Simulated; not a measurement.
# Sm: computed property card

Sm:
```
CELL_PARAMETERS angstrom
      3.67471     0.00000     0.00000
     -1.83736     3.18239     0.00000
      0.00000     0.00000    11.93271
ATOMIC_POSITIONS crystal
  Sm 0.00000 0.00000 0.00000
  Sm 0.00000 0.00000 0.50000
  Sm 0.33333 0.66667 0.25000
  Sm 0.66667 0.33333 0.75000
```
The run started spin-polarised and ended ferromagnetic.

Space group P6_3/mmc (No. 194), dhcp (α-La type); conventional cell a = b = 3.6747 Å, c = 11.9327 Å, α = β = 90.00°, γ = 120.00°.

Method: DFT-PBEsol with PAW potentials. Structure relaxed to zero pressure with the same functional. Other levels are named where they apply.

Cell and energy:

```json
{
 "volume_per_atom": "34.89 Å³",
 "density": "7.16 g/cm³"
}
```

Electronic structure:

```json
{
  "electronic_character": "metallic (no gap)",
  "Density of states at the Fermi level": "11 states/eV per atom (mean over ±0.08 eV)"
}
```

Magnetism:

```json
{
  "magnetic_order": "ferromagnetic",
  "net_moment": "6.55 μB per atom"
}
```

The first step of the workflow began from a Materials Project structure, measured or hypothetical; the Crystallography Open Database files this formula in space group No. 194, but the cells were not matched. It is not the phase usual at ambient conditions (space group No. 166). The cell was relaxed with PBEsol under the symmetry of its start; whether a distortion lowers the energy is not shown. Magnetic state: ferromagnetic, chosen from 3 collinear starts compared on coarse meshes (ties went to the first, and starts can fall back to one state), not a proven ground state. Caveat: open 4f shells can settle in a state that is not the lowest. No Hubbard U is applied, and PBEsol puts partly filled 4f bands at the Fermi level. In real Sm metal the 4f⁵ shell is localised, so the high density of states at the Fermi level and the size of the moment are marks of the method. The moments are spin only; the orbital moment, which opposes the spin in Sm, is missing. Axis ratios of metals converge slowly with the k-mesh, so a and c are less sure than the volume. Spin–orbit coupling is left out wherever it is not named.

Potentials: the later of the program's two PAW sets.
